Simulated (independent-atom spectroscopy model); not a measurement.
**Ion backscattering of NdAlPt**

Material: NdAlPt, density 9.691 g/cm³ (from a DFT-relaxed cell). Simulated ion backscattering from a thin film (Rutherford cross sections with L'Ecuyer screening, mean atomic weights, no energy loss or resonances); ideal resolution, and atoms about as light as the ion give no peak.

Conditions: 2 MeV ⁷Li ions, scattering angle 170°.

```tsv
energy (keV)	assignment	relative intensity	kinematic factor	cross section (b/sr)
695	Al	2.5	0.3476	0.435
1649	Nd	59.5	0.8243	10.4
1734	Pt	100.0	0.8669	17.5
```
